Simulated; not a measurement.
RuN3 (ReO3 type, space group No. 221) at seven volumes, PBEsol (plane waves, PAW), scaled uniformly. One row is withheld.

| V (Å³/atom) | P (GPa) |
|---|---|
| 12.241 | 23.90 |
| 12.644 | ? |
| 13.048 | 6.68 |
| 13.451 | 0.00 |
| 13.855 | -5.65 |
| 14.258 | -10.42 |
| 14.662 | -14.43 |

Task: Fit the shown pressures and predict the withheld one.

Result: Third-order Birch–Murnaghan: P = (3/2)B₀(x^(7/2) − x^(5/2))[1 + (3/4)(B′ − 4)(x − 1)] with x = (V₀/V)^(2/3). Least squares on the six rows gives V₀ = 13.451 Å³/atom, B₀ = 204.1 GPa, B′ = 4.59. At V = 12.644, x = 1.0421 and P = 14.56 GPa. The run itself gave 14.58 GPa.

Space group Pm-3m (ReO3 type). The cell is hypothetical: Ru and N were put on the sites of the ReO3 structure type, and neither database checked (COD, Materials Project) lists it. The PBEsol relaxation kept the symmetry of its start; whether a distortion lowers the energy is not shown. Magnetic state: only a ferromagnetic start was tried. At the zero-pressure volume a weak net moment of 0.26 μB per cell remained, mostly on nitrogen and with Ru slightly opposed; a run on a coarser k-mesh ended without moments, so the magnetism is uncertain. The cell holds one Ru atom, so no antiferromagnetic order between Ru atoms was within reach. Its formation energy is positive at this level, so the cell is unstable against the elements. No Hubbard U is applied.

Potentials: the earlier of the program's two PAW sets. The files were generated under PBE; for other functionals the program regenerates the frozen cores, and for LDA and PBEsol the local potential too.
